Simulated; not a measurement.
Sn (beta-Sn type, space group I4_1/amd)

```yaml
crystal:
  lattice:
    - [-2.91651, 2.91651, 1.57919]
    - [2.91651, -2.91651, 1.57919]
    - [2.91651, 2.91651, -1.57919]
  atoms:
    - { symbol: Sn, position: [0.75000, 0.25000, 0.50000] }
    - { symbol: Sn, position: [0.00000, 0.00000, 0.00000] }
```

In each cell atom 1 (Sn, nearest neighbour Sn at 3.022 Å; its periodic images, 3.16 Å or more away, move with it) moves by s·(0.000, 0.000, 1.000) (along Cartesian z), the rest being held.

Calculation: PBEsol (plane waves to 420 eV, PAW, scalar-relativistic). k mesh 13×13×13 (Γ-centred), Fermi-Dirac smearing 0.05 eV. The energy includes the smearing's −TS. With partly filled bands, energies and forces of such displacements shift with the k mesh and the smearing. Sn was relaxed with its symmetry unable to fall. ΔE is measured from the undisplaced structure. The last digit holds for this mesh only.

```tsv
s (Å)	ΔE (meV/cell)
-0.600	46.42
-0.480	36.28
-0.360	23.34
-0.240	withheld
-0.120	2.85
0.000	0.00
0.120	2.85
0.240	withheld
0.360	23.34
0.480	36.28
0.600	46.42
```

Question: Fit an even polynomial form (powers 2, 4, 6) to the given rows and predict ΔE at s = -0.240.

Answer: Least squares on the 9 given rows: ΔE = (208.4)·s² + (-220.6)·s⁴ + (-0.3325)·s⁶, in meV/cell with s in Å; root-mean-square residual 0.054 meV/cell. At -0.240 the fit gives 11.27 meV/cell; the calculation gives 11.11 meV/cell, so the interpolation is off by 0.16 (+1.4 %). The quadratic term alone would give 12.00 meV/cell.

(A displaced cell: forces are minus the slopes of the energy, force constants its curvatures, and phonons follow from these.)
